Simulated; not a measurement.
MgF2:
```xyz
6
Lattice="4.6223 0.0000 0.0000 0.0000 4.6223 0.0000 0.0000 0.0000 3.0464" Properties=species:S:1:pos:R:3 pbc="T T T"
Mg     0.0000     0.0000     0.0000
Mg     2.3111     2.3111     1.5232
F      1.4004     1.4004     0.0000
F      0.9107     3.7116     1.5232
F      3.2218     3.2218     0.0000
F      3.7116     0.9107     1.5232
```

Relaxed with r²SCAN.

Problem. Give charges and volumes of the independent atoms from Bader basins, r²SCAN in a plane-wave PAW code.

Solution. 

```csv
atom,Bader charge (e),Bader volume (Å³)
Mg1,+1.80,4.5
F3,-0.90,14.0
```

Space group P4_2/mnm (rutile). Symmetry was held in the r²SCAN relaxation.

Potentials: the later of the program's two PAW sets.
